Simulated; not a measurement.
Given:

AlGa3N4:
```yaml
crystal:
  lattice:
    - [3.16467, 0.00000, 0.00000]
    - [-1.58233, 2.74068, 0.00000]
    - [0.00000, 0.00000, 10.28331]
  atoms:
    - { symbol: Ga, position: [0.66667, 0.33333, 0.00288] }
    - { symbol: N, position: [0.66667, 0.33333, 0.19292] }
    - { symbol: Ga, position: [0.00000, 0.00000, 0.25549] }
    - { symbol: N, position: [0.00000, 0.00000, 0.44560] }
    - { symbol: Ga, position: [0.66667, 0.33333, 0.50855] }
    - { symbol: N, position: [0.66667, 0.33333, 0.69911] }
    - { symbol: Al, position: [0.00000, 0.00000, 0.75487] }
    - { symbol: N, position: [0.00000, 0.00000, 0.93926] }
```

This is the PBEsol-relaxed structure. Tensor components refer to the Cartesian frame of this cell.

Task: All from plane-wave PAW PBEsol, unless another level is named. Give the electron effective mass with spin–orbit coupling.

Result: 0.20 mₑ (isotropic).

Task: And the hole effective mass, band 1 of 2 at the edge?

Result: 3.7 along z (mₑ).

Task: Predict the gap with spin–orbit coupling.

Result: 2.28 eV.

Task: And the HSE06 gap on the PBEsol cell?

Result: 3.63 eV.

Space group P3m1. The start of the workflow was typed in or built on a structure type; neither database checked (COD, Materials Project) lists it. Whether it is the stable phase at ambient conditions was not checked. Symmetry was held in the PBEsol relaxation; whether a distortion lowers the energy is not shown. Spin–orbit coupling is left out wherever it is not named.

Potentials: the earlier of the program's two PAW sets. The files were generated under PBE; for other functionals the program regenerates the frozen cores, and for LDA and PBEsol the local potential too.
